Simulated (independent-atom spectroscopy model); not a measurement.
Calculated for a thin film: kinematic factor at the mean atomic weight, Rutherford cross section in the laboratory frame with L'Ecuyer screening, area = atoms × cross section. Energy loss, isotope splitting and nuclear resonances are left out, resolution is ideal, and atoms about as light as the ion give no peak. Conditions: 2.3 MeV ⁴He ions, scattering angle 160°.

**Question.** Which composition gives this spectrum?

```tsv
energy (keV)	relative intensity
2009	11.7
2036	52.7
2135	100.0
```

In this model the signal per atom, relative to the largest, is 0.351 for the peak at 2009, 0.395 for the peak at 2036, 1.00 for the peak at 2135.

A. In₂Bi₅Te₆
B. InBi₃Te₄
C. In₂Bi₅Te₃
D. In₂Bi₆Te₃

**Answer.** B. Assignments: 2009 In, 2036 Te, 2135 Bi. Intensity over signal per atom gives In 11.7/0.351 ≈ 33, Te 52.7/0.395 ≈ 130, Bi 100.0/1.00 ≈ 100, in the ratio 1 : 4 : 3.
